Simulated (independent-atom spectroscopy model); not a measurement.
X-ray reflectivity of Ru / GaAs

Simulated: specular X-ray reflectivity by Parratt recursion with Névot-Croce roughness and Henke factors; no beam divergence or background; θ is the grazing angle of incidence, not 2θ. Photon energy 6930.3 eV; layers from the top.

```tsv
layer	density (g/cm³)	thickness (nm)	roughness of its top (nm)
Ru	11.69	1.68	0.56
GaAs	5.32	substrate	0.56
```

```
θ (°)  log₁₀ R
  0.1    -0.02
 0.15    -0.03
  0.2    -0.04
 0.25    -0.05
  0.3    -0.08
 0.35    -0.15
  0.4    -0.64
 0.45    -0.90
  0.5    -1.09
 0.55    -1.24
  0.6    -1.37
 0.65    -1.49
  0.7    -1.59
 0.75    -1.69
  0.8    -1.79
 0.85    -1.88
  0.9    -1.97
 0.95    -2.05
    1    -2.14
 1.05    -2.22
  1.1    -2.30
 1.15    -2.39
  1.2    -2.47
 1.25    -2.55
  1.3    -2.63
 1.35    -2.72
  1.4    -2.80
 1.45    -2.88
  1.5    -2.97
 1.55    -3.06
  1.6    -3.15
 1.65    -3.23
  1.7    -3.33
 1.75    -3.42
  1.8    -3.51
 1.85    -3.61
  1.9    -3.71
 1.95    -3.81
    2    -3.91
 2.05    -4.01
  2.1    -4.12
 2.15    -4.23
  2.2    -4.34
 2.25    -4.46
  2.3    -4.58
 2.35    -4.70
  2.4    -4.82
 2.45    -4.95
  2.5    -5.09
 2.55    -5.22
  2.6    -5.37
 2.65    -5.51
  2.7    -5.66
 2.75    -5.82
  2.8    -5.98
 2.85    -6.14
  2.9    -6.31
 2.95    -6.47
    3    -6.62
 3.05    -6.76
```

The reflectivity stays below one half from 0.4° on. Away from its ends the grid shows no minima deeper than 0.02 in log₁₀ R, and log₁₀ R is -6.8 at 3.05°.
